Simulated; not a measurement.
SnSe (space group Cmcm)

```
SnSe
1.0
    2.12337    -5.89486     0.00000
    2.12337     5.89486     0.00000
    0.00000     0.00000     4.22666
Sn Se
2 2
Direct
  0.12531   0.87469   0.75000
  0.87469   0.12531   0.25000
  0.35456   0.64544   0.75000
  0.64544   0.35456   0.25000
```

This relaxed cell (volume V₀) is scaled evenly in all directions, its shape held. The atoms relax within the cell's symmetry.

These are r2SCAN+rVV10 (plane waves to 500 eV, PAW, scalar-relativistic) values and carry that method's errors. k mesh 8×8×8 (Γ-centred), Fermi-Dirac smearing 0.05 eV. The energy includes the smearing's −TS. Compression counts positive. With the shape held, the modulus is that of even scaling; a crystal free to change shape is softer. SnSe was relaxed with its symmetry unable to fall. This is one of several known forms of SnSe; the measured ambient cells at hand have space group No. 62. ΔE is measured from the relaxed starting cell.

```
V (Å³/atom)  ΔE (meV/atom)
-----------  -------------
24.865            withheld
25.262                 7.1
25.659                 3.1
26.056                 0.7
26.452                 0.0
26.849                 0.7
27.246                 2.7
27.643                 5.8
28.040                10.1
```

**Question.** Fit a third-order Birch-Murnaghan form (E₀, V₀, B₀, B₀′ free) to the given rows and predict ΔE at V = 24.865.

**Answer.** Least squares on the 8 given rows: ΔE = E₀ + (9V₀B₀/16)·y²·[2 + (B₀′ − 4)y], y = (V₀/V)^(2/3) − 1, with V₀ = 26.454 Å³/atom, B₀ = 38.45 GPa (160.2 GPa = 1 eV/Å³; the term in eV is multiplied by 1000), B₀′ = 5.33, E₀ = 0.00 meV/atom; root-mean-square residual 0.03 meV/atom. At 24.865 the fit gives 13.1 meV/atom; the calculation gives 13.1 meV/atom, the same to the digits shown. For the pressure the fit gives 2.81 GPa against the computed 2.82 GPa.

(A scan under strain: stresses follow from slopes of the energy per volume, elastic moduli from its curvatures.)
